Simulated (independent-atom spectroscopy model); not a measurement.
Calculated for a thin film: kinematic factor at the mean atomic weight, Rutherford cross section in the laboratory frame with L'Ecuyer screening, area = atoms × cross section. Energy loss, isotope splitting and nuclear resonances are left out, resolution is ideal, and atoms about as light as the ion give no peak. Conditions: 2 MeV ⁴He ions, scattering angle 120°.

Question: Which composition gives this spectrum?

| energy (keV) | relative intensity |
| --- | --- |
| 927 | 14.3 |
| 1481 | 23.7 |
| 1655 | 100.0 |
| 1744 | 85.9 |

In this model the signal per atom, relative to the largest, is 0.0415 for the peak at 927, 0.276 for the peak at 1481, 0.582 for the peak at 1655, 1.00 for the peak at 1744.

A. Sr₃CaCu₂O₆
B. SrCaCu₂O₄
C. Sr₃CaCu₄O₈
D. SrCa₃Cu₂O₆

Answer: B. Assignments: 927 O, 1481 Ca, 1655 Cu, 1744 Sr. Intensity over signal per atom gives O 14.3/0.0415 ≈ 340, Ca 23.7/0.276 ≈ 86, Cu 100.0/0.582 ≈ 170, Sr 85.9/1.00 ≈ 86, in the ratio 4 : 1 : 2 : 1.
